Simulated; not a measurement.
What DFT gives for YAu

```
Y Au
1.0
     3.58906    0.00000    0.00000
     0.00000    3.58906    0.00000
     0.00000    0.00000    3.58906
Y Au
1 1
Cartesian
  1.7945 1.7945 1.7945
  0.0000 0.0000 0.0000
```

Method: PBE, no spin polarisation; PAW, plane waves to 420 eV, 7×7×7 Γ-centred mesh, cold occupations (width 0.0239 eV), atoms fixed.

Which element gives electrons and which takes them?

Bader charges in e: Y +1.63, Au -1.63. In the mean Y gives up most and Au takes most.

Metal or insulator?

It is a metal, with about 1.3 states/eV a cell as the mean within 0.25 eV of the Fermi level, mostly Y d (63 %).

Are the atoms at rest?

The forces vanish by the symmetry of the sites.

Is it stable against the elements?

-0.86 eV an atom against the elements' usual phases (free molecules for gases, crystals otherwise, with no correction for O₂ or N₂), so it is bound against them; other compounds may still compete. Relaxing would lower it.

Origin: a known structure type with other elements, at an estimated volume, so it need not be a known compound.

Cost: the run behind this (2 atoms in its input) took 9.4 s of wall time on one thread (processor not recorded). The program was a development build.
